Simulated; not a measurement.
Input

```yaml
crystal:
  lattice:
    - [14.0, 0.0, 0.0]
    - [0.0, 14.4, 0.0]
    - [0.0, 0.0, 14.8]
  atoms:
    - { symbol: As, position: [0.5, 0.5, 0.5], spin: 3.0 }
  symmetry: { detect: false, time_reversal: true }
hamiltonian:
  xc: pbe
  pseudopotentials:
    kind: paw
    paw:
      As: "pseudopotentials/As.paw"
basis:
  ecutwfc: 420
  fft_grid_basis: typed
kpoints:
  mp_grid: { grid: [1, 1, 1], shift: [0, 0, 0] }
magnetization:
  spin_polarized: true
scf:
  occupations: { method: fermi_dirac, width: 0.01 }
```

and its output:

```
Engine: dft, aarch64-unknown-linux-gnu
Pseudopotentials: kind: paw
Pseudopotential: As, paw, valence charge 15, recommended cutoff 420 eV (normal) 
Functional definition: PBE
  parameter kappa = 0.804
  parameter beta = 0.06672455060314922
  exchange = pbe_x(kappa = kappa, mu = beta*pi^2/3)
  correlation = pbe_c(beta = beta)
Crystal: 1 atoms, lattice volume = 2983.680 Å³
Basis set: ecut = 420 eV, 58327 PW (Γ)
Bands: 13, of which v1, the nominal top of the filled ones, is band 8 counted from 1 (7 counted from 0)
Symmetry: 1 space group operations
k-points: 1
Non-local potential: As, projectors of the file, l = 0: 2, l = 1: 2, l = 2: 3, l = 3: 1
PAW form: soft (Blöchl's): semilocal exchange-correlation on the pseudo side does not see the compensation charge
PAW one-centre angular grid: As, 590 points (default); XC on 64 Gauss nodes
Initial density: superposition of atomic densities (neutral atoms: chi_scale 0, normalization atom)
Starting moments: Σ|m| = 3 μB on 1 of 1 site
Initial wavefunctions: pseudopotential atomic-orbital guess
Functional: x = pbe(κ = 0.804, μ = 0.2195149727645171), c = pbe(β = 0.06672455060314922)
iter 1 solved again at ethr=4.23e-5 eV; its pass at ethr=3.10e-3 eV (dr2=6.35e-3 eV) is discarded
SCF iter   1: F=—  HF=-4851.224175 eV  |F-HF|=—  |Δ(HF+E_count)|=         —  Δρ=1.98e-2 (↑1.98e-2 ↓1.98e-2)  dr2=7.40e-3  dr2_m=1.08e1  M=3.000 μB ∫|m|=3.012 μB  β_m=0.30  ethr=4.23e-5  ⟨swp⟩=3.5  Hψ=228  notcnv=0
spin=Collinear: Resta preconditioning applied to the charge; magnetization (m = ρ↑ − ρ↓) channel mixes plain (no charge-response kernel on spin).
SCF iter   2: F=—  HF=-4852.180692 eV  |F-HF|=—  |Δ(HF+E_count)|=   9.57e-1  Δρ=1.40e-2 (↑1.40e-2 ↓1.40e-2)  dr2=2.66e-3  dr2_m=5.34e0  M=3.000 μB ∫|m|=3.014 μB  β_m=1.00  ethr=4.23e-5  ⟨swp⟩=3.5  Hψ=64  notcnv=0
spin-set hold released at iteration 2 (site moments show no strong build): the magnetisation degrees of freedom join the quasi-Newton model from the next iteration; the mixer history was kept
SCF iter   3: F=—  HF=-4851.224785 eV  |F-HF|=—  |Δ(HF+E_count)|=   9.56e-1  Δρ=4.95e-4 (↑4.95e-4 ↓3.06e-4)  dr2=9.28e-4  dr2_m=4.36e-3  M=3.000 μB ∫|m|=3.020 μB  β_m=0.30  ethr=1.78e-5  ⟨swp⟩=6.5  Hψ=99  notcnv=0
SCF iter   4: F=—  HF=-4853.164722 eV  |F-HF|=—  |Δ(HF+E_count)|=    1.94e0  Δρ=2.15e-4 (↑2.15e-4 ↓1.04e-4)  dr2=3.18e-4  dr2_m=6.83e-4  M=3.000 μB ∫|m|=3.023 μB  β_m=0.60  ethr=6.19e-6  ⟨swp⟩=5.0  Hψ=82  notcnv=0  defer=3
SCF iter   5: F=—  HF=-4853.167869 eV  |F-HF|=—  |Δ(HF+E_count)|=   3.15e-3  Δρ=8.22e-5 (↑8.22e-5 ↓5.01e-5)  dr2=3.39e-5  dr2_m=1.17e-4  M=3.000 μB ∫|m|=3.023 μB  β_m=0.80  ethr=2.12e-6  ⟨swp⟩=2.0  Hψ=42  notcnv=0  defer=3
SCF iter   6: F=—  HF=-4853.168614 eV  |F-HF|=—  |Δ(HF+E_count)|=   7.45e-4  Δρ=1.77e-5 (↑1.77e-5 ↓7.52e-6)  dr2=2.52e-5  dr2_m=1.48e-6  M=3.000 μB ∫|m|=3.023 μB  β_m=0.65  ethr=2.26e-7  ⟨swp⟩=2.5  Hψ=46  notcnv=0  defer=3
SCF iter   7: F=—  HF=-4853.168569 eV  |F-HF|=—  |Δ(HF+E_count)|=   4.44e-5  Δρ=1.79e-6 (↑1.79e-6 ↓9.66e-7)  dr2=1.53e-8  dr2_m=4.89e-8  M=3.000 μB ∫|m|=3.023 μB  β_m=0.72  ethr=6.67e-10  ⟨swp⟩=2.0  Hψ=82  notcnv=0
SCF iter   8: F=—  HF=-4853.168570 eV  |F-HF|=—  |Δ(HF+E_count)|=   8.42e-8  Δρ=6.30e-7 (↑6.30e-7 ↓2.92e-7)  dr2=1.80e-9  dr2_m=5.62e-9  M=3.000 μB ∫|m|=3.023 μB  β_m=0.86  ethr=1.02e-10  ⟨swp⟩=2.5  Hψ=53  notcnv=0
SCF iter   9: F=-4853.168570 eV  HF=-4853.168570 eV  |F-HF|=1.82e-12  |Δ(HF+E_count)|=   1.06e-8  Δρ=1.39e-8 (↑1.24e-8 ↓1.39e-8)  dr2=2.53e-12  dr2_m=3.48e-12  M=3.000 μB ∫|m|=3.023 μB  ethr=1.20e-11  ⟨swp⟩=3.0  Hψ=59  notcnv=0
SCF 1 converged in 9 iterations: F = -4853.168570 eV  dr2 = 2.53e-12
iteration 9: the least curvature of the free energy that was read at this close is 0.776 (0.981 in the run's own bands): not negative
SCF converged after 9 iterations
Magnetization: 3.0000 μB (9.0000 up, 6.0000 down)
Absolute magnetization: 3.0040 μB (∫|ρ↑−ρ↓|, with the PAW one-centre terms)
Spin contamination: 0.0006 ħ² per cell (⟨S²⟩ above its minimum at these occupations)
Per-site moments (μB) at R_I (Å): [(2.999987848883526, 5.775)]
Free energy (F): -4853.168570 eV
Harris-Foulkes:  -4853.168570 eV  (|F-HF|=1.82e-12)
Internal energy: -4853.168570 eV  (E = F + TS)
E sigma→0 (E₀):  -4853.168570 eV
Fermi energy:    -4.653600 eV
--- Per-component energies (eV) ---
  E_band       = -446.586084
  E_kinetic    = 100.925776
  E_local      = -4071.103721  (includes V_loc(G=0)·N_el)
  E_nonlocal   = -671.605304
  E_hartree    = 2018.556626
  E_xc         = -77.305789
  E_vxc        = -76.376250  (∫ρ·V_xc dr)
  E_paw        = -1833.616362  (= ΣΔE_a)
  E_vpaw       = 234.460131  (= ΣTr[D̂ρ^β])
  E_aug_tail   = 0.000008  (compensation charges beyond the density's cutoff)
  E_ewald      = -319.019804
  E_smearing   = -0.000000  (= −TS)
  E_closure    = -0.000000  (closes the sum)
  Σ components = -4853.168570   (vs F -4853.168570, Δ=0.00e0)
--- Band table (eV) ---
  k-point 0 ↑: bands = ["-40.2574", "-40.2574", "-40.2574", "-40.2574", "-40.2574", "-15.0985", "-5.8086", "-5.8086", "-5.8086", "-0.5501", "0.3554", "0.4339", "0.4614"]
  k-point 0 ↓: bands = ["-39.9956", "-39.9956", "-39.9956", "-39.9956", "-39.9956", "-12.7969", "-3.4987", "-3.4986", "-3.4986", "0.0307", "0.6922", "0.7759", "0.7819"]
```

Launched by

```sh
dft run input.yaml --threads 4 --pin off --max-ram 8192MiB --backend cpu --events-out ev --progress --plain --runs-dir out
```

On 4 threads of Arm Neoverse V1 (shared host) this took about 12 s of wall time and 46 s of CPU time, with 1.6 GiB at the peak.
